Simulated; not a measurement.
A structure of InP relaxed with PBEsol (plane waves to 420 eV, PAW, scalar-relativistic); single points at other levels follow on the same geometry (PAW; PBEsol+SOC at 420 eV on a 9×9×3 k-mesh; spin-orbit coupling only where +SOC is written). Space group P6₃mc (No. 186).

Space group P6₃mc (No. 186); a = 4.1526 Å, b = 4.1526 Å, c = 13.5989 Å, α = 90.00°, β = 90.00°, γ = 120.00°

| atom | site | symmetry | x | y | z |
|---|---|---|---|---|---|
| In | 2a | 3m. | 0.0000 | 0.0000 | 0.0000 |
| In | 2b | 3m. | 0.3333 | 0.6667 | 0.2502 |
| P | 2a | 3m. | 0.0000 | 0.0000 | 0.3130 |
| P | 2b | 3m. | 0.3333 | 0.6667 | 0.0624 |

```csv
level,gap (eV),kind,conduction minimum
PBEsol,0.60,direct,Γ
PBEsol+SOC,…,…,…
```

### Question
Some entries are withheld; supply them.

### Answer

- PBEsol+SOC, gap (eV): 0.57
- PBEsol+SOC, kind: direct
- PBEsol+SOC, conduction minimum: Γ

The shift from spin-orbit coupling is approximate. No spin polarisation in the result.

The run could not lose the symmetry of its start.

The first start was generated by placing the elements on the sites of a structure type. Materials Project lists a structure of InP in the same space group, P6₃mc (No. 186); the sites were not compared with it, nor with measured phases. Known forms of InP include space group No. 216.
